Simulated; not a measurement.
The start is a randomly generated symmetric cell of ZnNi (space group No. 164). The structure is fully relaxed (lattice and positions, P = 0) with PBE (plane waves to 420 eV, PAW, scalar-relativistic). The first steps use a coarse 10×10×6 k-mesh.

Starting cell:
```
ZnNi
1.0
    3.81932     0.00000     0.00000
   -1.90966     3.30763     0.00000
    0.00000     0.00000     6.04863
Ni Zn
3 3
Cartesian
  0.00000   2.20508   5.33879
  1.90966   1.10254   0.70985
  0.00000   0.00000   3.02432
  0.00000   0.00000   0.00000
  0.00000   2.20508   3.61876
  1.90966   1.10254   2.42987
```
Spin-polarised start, with parallel moments on Ni.

- Energy released = about 1.7 eV/atom
- Volume change = -5.1 %, from 12.74 to 12.08 Å³/atom
- Shortest distances (start → end) = The closest pairs of elements (up to four, under 3.6 Å), start → end: Ni–Zn 1.72 → 2.50 Å; Zn–Zn 2.51 → 2.89 Å; Ni–Ni 2.62 → 2.89 Å
- Moments at the end = zero (the starting moments vanished)
- Optimiser moves = 15

Relaxed structure:

```cif
data_NiZn
_chemical_formula_sum 'Ni1 Zn1'
_space_group_name_H-M_alt 'Pm-3m'
_space_group_IT_number 221
_space_group_name_Hall '-P 4 2 3'
_cell_length_a 2.89102
_cell_length_b 2.89102
_cell_length_c 2.89102
_cell_angle_alpha 90.000
_cell_angle_beta 90.000
_cell_angle_gamma 90.000
loop_
_atom_site_label
_atom_site_type_symbol
_atom_site_symmetry_multiplicity
_atom_site_Wyckoff_symbol
_atom_site_fract_x
_atom_site_fract_y
_atom_site_fract_z
_atom_site_occupancy
Ni1 Ni 1 b 0.50000 0.50000 0.50000 1
Zn1 Zn 1 a 0.00000 0.00000 0.00000 1
```

Final values are on a 16×16×16 k-mesh of the relaxed cell. The start holds a very short contact (Zn–Ni 1.72 Å). No spin polarisation in the result: the starting moments vanished. A magnetic state may lie lower.

The run could not lose the symmetry of its start.
